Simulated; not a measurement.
AgI:
```
AgI
1.0
    0.00000     3.22502     3.22502
    3.22502     0.00000     3.22502
    3.22502     3.22502     0.00000
Ag I
1 1
Cartesian
  0.00000   0.00000   0.00000
  1.61251   1.61251   1.61251
```

Relaxed with PBEsol. Special points in fractions of this cell's reciprocal vectors: Γ (0.000, 0.000, 0.000); X (0.500, 0.000, 0.500); U (0.625, 0.250, 0.625); K (0.375, 0.375, 0.750); L (0.500, 0.500, 0.500); W (0.500, 0.250, 0.750).

Task: List the band energies nearest the valence-band maximum at these points for PBEsol with spin–orbit coupling (plane waves, PAW).

Result: In eV from the valence-band maximum; about four levels below and three above (degenerate sets whole), none deeper than 8.9 eV; points with the same levels are listed once.

| k | below | above |
|---|---|---|
| Γ | 0.00 0.00 0.00 0.00 | 0.97 0.97 5.23 5.23 |
| X | -2.30 -2.30 -1.89 -1.89 | 3.20 3.20 3.53 3.53 |
| U | -2.34 -2.29 -1.71 -1.66 | 3.56 3.60 4.58 |
| L | -1.14 -1.14 -0.81 -0.81 | 2.41 2.41 5.86 5.86 |
| W | -2.52 -2.48 -1.90 -1.88 | 4.30 4.69 4.85 |

Space group F-43m (zinc blende). The PBEsol relaxation kept the symmetry of its start. The run is not spin-polarised.

Potentials: the earlier of the program's two PAW sets. The files were generated under PBE; for other functionals the program regenerates the frozen cores, and for LDA and PBEsol the local potential too.
